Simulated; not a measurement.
The relaxed structure here is a generated cell of Bi2Se3: the first start was made by a random draw of sites in a space group, and the end was not matched to a known phase here, so it may be hypothetical. Known forms of Bi2Se3 include space group No. 166.

A relaxed structure of Bi2Se3. Computed with r2SCAN (plane waves to 500 eV, PAW, scalar-relativistic).

```cif
data_Bi2Se3
_chemical_formula_sum 'Bi2 Se3'
_space_group_name_H-M_alt 'P 1'
_space_group_IT_number 1
_cell_length_a 6.00452
_cell_length_b 6.00452
_cell_length_c 6.00452
_cell_angle_alpha 122.292
_cell_angle_beta 122.218
_cell_angle_gamma 86.136
loop_
_space_group_symop_operation_xyz
  'x, y, z'
loop_
_atom_site_label
_atom_site_type_symbol
_atom_site_fract_x
_atom_site_fract_y
_atom_site_fract_z
_atom_site_occupancy
Bi1 Bi 0.50000 0.00000 0.50000 1
Bi2 Bi 0.00000 0.50000 0.50000 1
Se1 Se 0.86042 0.86042 0.00000 1
Se2 Se 0.13958 0.13958 0.00000 1
Se3 Se 0.50000 0.50000 0.00000 1
```

Q: Find the space group and the Wyckoff positions (tolerance 0.01 Å).

A: Space group I4/mmm (No. 139); a = b = 5.799 Å, c = 8.773 Å, α = β = γ = 90.00°

```json
[
 {"atom": "Bi", "site": "4c", "symmetry": "mmm.", "x": "0.0000", "y": "0.5000", "z": "0.0000"},
 {"atom": "Se", "site": "4e", "symmetry": "4mm", "x": "0.0000", "y": "0.0000", "z": "0.1396"},
 {"atom": "Se", "site": "2b", "symmetry": "4/mmm", "x": "0.0000", "y": "0.0000", "z": "0.5000"}
]
```

Q: Give the shortest distances between elements (the closest pairs, up to four, under 3.6 Å).

A: Se–Se 2.45 Å; Bi–Se 2.90 Å.

```json
{
 "volume_per_atom": "29.50 Å³",
 "band_gap": "no gap (metallic)",
 "Density of states at the Fermi level": "about 0.69 states/eV/atom (0.05 eV Fermi–Dirac broadening, 11×11×11 k-mesh)"
}
```

The relaxed cell holds bonded Se–Se pairs (2.45 Å). No spin polarisation in the result.

The run could not lose the symmetry of its start, so the end can be a saddle point.
